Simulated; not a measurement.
Notes on PaBr4

```xyz
10
Lattice="-4.4156 4.4156 3.9433 4.4156 -4.4156 3.9433 4.4156 4.4156 -3.9433" Properties=species:S:1:pos:R:3 pbc="T T T"
Br    4.4156    0.5034    2.3266
Br    1.7044    2.2078    4.2982
Br    4.4156    3.9122    2.3266
Br   -1.7044    2.2078    4.2982
Br    0.0000    3.9122    1.6168
Br    6.1200    2.2078   -0.3549
Br    0.0000    0.5034    1.6168
Br    2.7112    2.2078   -0.3549
Pa    4.4156   -2.2078    2.9575
Pa    0.0000    6.6234    0.9858
```

Single point with r2SCAN, no spin polarisation. Cutoff 500 eV, PAW datasets, 6×6×6 Γ-centred k mesh, fermi-dirac filling (width 0.1 eV).

Question: Is it stable against the elements?

Answer: -1.60 eV an atom against the elements' usual phases (free molecules for gases, crystals otherwise, with no correction for O₂ or N₂), so it is bound against them; other compounds may still compete. Relaxing would lower it.

Question: What happens at the Fermi level?

Answer: It is a metal, with about 14 states/eV a cell as the mean within 0.25 eV of the Fermi level, mostly Pa f (97 %).

Question: What do density and ELF say about some of the short contacts?

Answer: Br–Pa at 2.78 Å: least valence density 0.43 e/Å³ and ELF 0.36 there. Both are smooth PAW fields, read partly inside the augmentation spheres.

Question: What does the stress say?

Answer: The pressure is 1.6 GPa (compression positive), so with the atoms held at these fractions the cell would first expand.

Question: Which atom feels the largest force, and which way?

Answer: The largest is on Br5 (and as large on other atoms): 0.30 eV/Å, components (0.00, -0.29, 0.05). It makes 177° with the line to a nearest neighbour, Pa10 at 2.78 Å, pointing away from it.

Question: Give the Bader charges.

Answer: Bader charges in e: Pa +2.33, Br -0.58. In the mean Pa gives up most and Br takes most.

Origin: a known structure type with other elements, at an estimated volume, so it need not be a known compound. Caveats: many states at the Fermi level without spin polarisation, so a magnetic state may lie lower; the Fermi level lies in a narrow band between gaps, which spin or distortion may split.

Time and hardware: the run behind this (10 atoms in its input) took 2.6 min of wall time on one thread (processor not recorded). The program was a development build.
